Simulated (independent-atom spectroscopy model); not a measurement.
Calculated core-loss signals from Born partial cross sections, each subshell integrated from its own tabulated edge; fine structure, white lines and giant resonances are missing. Listed are K, p, d and f edges from 35 to 3200 eV; where a pair is split by more than 0.35 of the window only the lower edge is given, and overlap of windows is ignored. Conditions: 200 keV beam, collection semi-angle 20 mrad, window 200 eV.

Task: Every element of the compound shows at least one peak. Which elements are present, and in what ratio?

```csv
edge (eV),relative intensity
112,100.0
402,9.1
```

In this model the signal per atom, relative to the largest, is 1.00 for the peak at 112, 0.137 for the peak at 402.

Result: Be₃N₂. Assignments: 112 Be K, 402 N K. Intensity over signal per atom gives Be 100.0/1.00 ≈ 100, N 9.1/0.137 ≈ 67, in the ratio 3 : 2.
